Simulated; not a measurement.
The start is a relaxed Zr cell displaced along its unstable phonon at q = Γ (116i cm⁻¹), largest move 0.15 Å. Cell shape, volume and atoms are optimised at zero target pressure with PBE (plane waves to 420 eV, PAW, scalar-relativistic). The first steps use a coarse 12×12×12 k-mesh.

Starting cell:
```
CELL_PARAMETERS angstrom
     -2.77211     2.77211     1.53441
      2.77211    -2.77211     1.53441
      2.77211     2.77211    -1.53441
ATOMIC_POSITIONS crystal
  Zr 0.79888 0.29888 0.50000
  Zr 0.95112 0.95112 0.00000
```

* **Largest initial force**: 0.06 eV/Å, on Zr1, Zr2 (atoms numbered as listed)
* **Energy released**: 0.10 eV/atom
* **Volume change**: +1.2 %, from 23.58 to 23.87 Å³/atom
* **Relative to the parent**: It does not go back: it reaches P6/mmm (No. 191), AFLOW prototype A_hP1_191_a (A_f, as in Sn), 0.12 eV/atom below the parent
* **Shortest distances (start → end)**: The closest pairs of elements (up to four, under 3.6 Å), start → end: Zr–Zr 2.81 → 3.02 Å
* **Band gap at the end**: zero (metallic)
* **Optimiser moves**: 8

The end point of the relaxation:

Space group P6/mmm (No. 191); a = 3.017 Å, b = 3.017 Å, c = 3.028 Å, α = 90.00°, β = 90.00°, γ = 120.00°

```tsv
atom	site	symmetry	x	y	z
Zr	1a	6/mmm	0.0000	0.0000	0.0000
```

Final values are on a 18×18×15 k-mesh of the relaxed cell. No spin polarisation in the result.

The run could not lose the symmetry of its start: the end is stationary, and may be a saddle point rather than a minimum.

The relaxed structure here is a generated cell of Zr: the first start was made by placing the elements on the sites of a structure type, and the end was not matched to a known phase here, so it may be hypothetical. Known forms of Zr include space group No. 194.
